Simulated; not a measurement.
### Question
Each is relaxed and computed with an electronic-structure code at the LDA level (PAW). Which is the only metal?
A. InGaP2, R3m (In on 3a, Ga on 3a, P on 3a, P on 3a)
B. SnPS3, R-3 (Sn on 6c, P on 6c, S on 18f)
C. InP, wurtzite
D. MoP2, Cmc2_1 (Mo on 4a, P on 4a, P on 4a)

### Answer
D, MoP2, Cmc2_1 (Mo on 4a, P on 4a, P on 4a). MoP2: metal; InP: gap 0.64 eV (direct); SnPS3: gap 1.25 eV (indirect); InGaP2: gap 0.68 eV (direct). Not the usual ambient phase: InP, wurtzite. Standing as an ambient phase not checked: MoP2, Cmc2_1 (Mo on 4a, P on 4a, P on 4a); SnPS3, R-3 (Sn on 6c, P on 6c, S on 18f); InGaP2, R3m (In on 3a, Ga on 3a, P on 3a, P on 3a). Weakly bound layers, chains or molecules computed without a dispersion correction, so cells and soft constants are ill determined: SnPS3, R-3 (Sn on 6c, P on 6c, S on 18f). Perhaps ordered models of mixed-site phases: InGaP2, R3m (In on 3a, Ga on 3a, P on 3a, P on 3a). All cells were relaxed under the symmetry of their starts (and spin orders); stability against distortions was not tested throughout. Rows with no word on spin ran without spin polarisation. Scalar-relativistic: spin–orbit coupling is off unless named, which matters more the heavier the elements.

Potentials: the later of the program's two PAW sets.
